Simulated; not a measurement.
# How far is this TlF from the hull?

These are results of DFT PBE, scalar-relativistic, plane waves, PAW, not measurements. All cells share a 420 eV cutoff and Γ-centred k meshes spaced at most about 0.3 Å⁻¹ (2π included). No spin polarisation.

Energies over the elements count from the elements' standard structures at the same level (F₂ as a molecule), with no fitted energy shifts.

Temperature and zero-point effects are left out. Weakly bound directions are ill-defined at this level, which has no dispersion term (Pbcm), and this can change margins and order among such cells. Spin–orbit coupling, which can matter for Tl, is left out.

The competitors are the elements and 3 reference phases of this chemical system (from databases or known types: Tl3F, TlF, TlF3), relaxed at the same level; other known phases may be missing.

The candidate was reached from: thin slice cut from a crystal along (001). Only a and b repeat, and vacuum parts the sheet from its images along c.

```cif
data_structure
_symmetry_space_group_name_H-M 'P 1'
_symmetry_Int_Tables_number 1
_cell_length_a 3.7901
_cell_length_b 3.7901
_cell_length_c 25.2943
_cell_angle_alpha 90.000
_cell_angle_beta 90.000
_cell_angle_gamma 90.000
_cell_volume 363.35
loop_
_atom_site_label
_atom_site_type_symbol
_atom_site_fract_x
_atom_site_fract_y
_atom_site_fract_z
_atom_site_occupancy
Tl1 Tl 0.00000 0.00000 0.29154 1
F1 F 0.50000 0.50000 0.30147 1
```

Task: Is it stable, and against what?

Result: Not the lowest form: another structure of the same formula lies lower. Its formation energy is -1.585 eV/atom. The lowest competing phase at this composition is this:

```csv
phase,space group,source,share of atoms,ΔE_f (eV/atom)
TlF,Pbcm (No. 57),Materials Project,1.0000,-1.731
```

The candidate lies 146 meV/atom above this phase. Checks: imaginary modes on a 3×3×1 q mesh (to 52i cm⁻¹). So it is a saddle point, neither stable nor metastable.
